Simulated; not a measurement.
Sb:
```
CELL_PARAMETERS angstrom
      2.14691     1.23952     3.65588
     -2.14691     1.23952     3.65588
      0.00000    -2.47904     3.65588
ATOMIC_POSITIONS crystal
  Sb 0.23586 0.23586 0.23586
  Sb 0.76414 0.76414 0.76414
```

Relaxed with LDA. Special points in fractions of this cell's reciprocal vectors: Γ (0.000, 0.000, 0.000); T (0.500, 0.500, 0.500); H2 (0.757, 0.243, 0.500); H0 (0.500, -0.243, 0.243); L (0.500, 0.000, 0.000); S0 (0.372, -0.372, 0.000); S2 (0.628, 0.000, 0.372); F (0.500, 0.000, 0.500).

Q: List the band energies nearest the Fermi level at these points for LDA in a plane-wave PAW code.

A: In eV from the Fermi level; about four levels below and three above (degenerate sets whole), none deeper than 8.9 eV; points with the same levels are listed once.

```tsv
k	below	above
Γ	-4.70 -1.93 -1.79 -1.79	2.42 2.91 2.91
T	-1.21 -1.21 -0.42	0.01 0.01 1.00
H2	-5.05 -4.97 -0.51	0.66 4.79 4.83
L	-1.72 -1.55 -0.26 -0.12	0.28 0.35 8.00
S0	-5.40 -3.19 -2.89	2.97 3.49 4.14
F	-7.92 -5.61 -3.77 -3.73	1.66 5.18 5.60
```

Space group R-3m (A7 (α-As type)). Symmetry was held in the LDA relaxation. The Fermi level of a semimetal is unsure by some 0.05 eV on such meshes. Scalar-relativistic: spin–orbit coupling is off unless named, which matters more the heavier the elements.

Potentials: the later of the program's two PAW sets.
